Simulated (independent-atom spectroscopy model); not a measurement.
Calculated: angle-resolved photoelectron peak ratio of a uniform film on a substrate, with effective attenuation lengths from TPP-2M inelastic mean free paths (nominal band gaps) corrected for elastic scattering by the single-scattering albedo, Dirac-Hartree-Slater cross sections, magic-angle geometry in the dipole approximation. Angles are from the surface normal. Film SiO₂ (2.14 g/cm³) on InP (4.81 g/cm³), photon energy 1486.7 eV, peaks O 1s (film) and In 3d5/2 (substrate).

Attenuation lengths: 2.61 nm for the film peak in the film, 2.82 nm for the substrate peak in the film and 1.98 nm in the substrate.

Question: The model is R = R∞·[1 − exp(−d/(L_f cos θ))]/exp(−d/(L_s cos θ)), with L_f and L_s the lengths of the film and substrate peaks in the film, and R∞ = 0.6347 the ratio of the two bulk signals. How thick is the film?

```
emission angle (°)  film/substrate ratio
                 0                  2.46
                10                  2.54
                20                  2.79
                30                  3.30
                40                  4.33
                45                  5.24
                50                  6.68
                55                  9.14
```

Answer: d = 4.4 nm. At normal emission 1 − exp(−d/L_f) = 0.814 and exp(−d/L_s) = 0.210, which gives R ≈ 2.46.
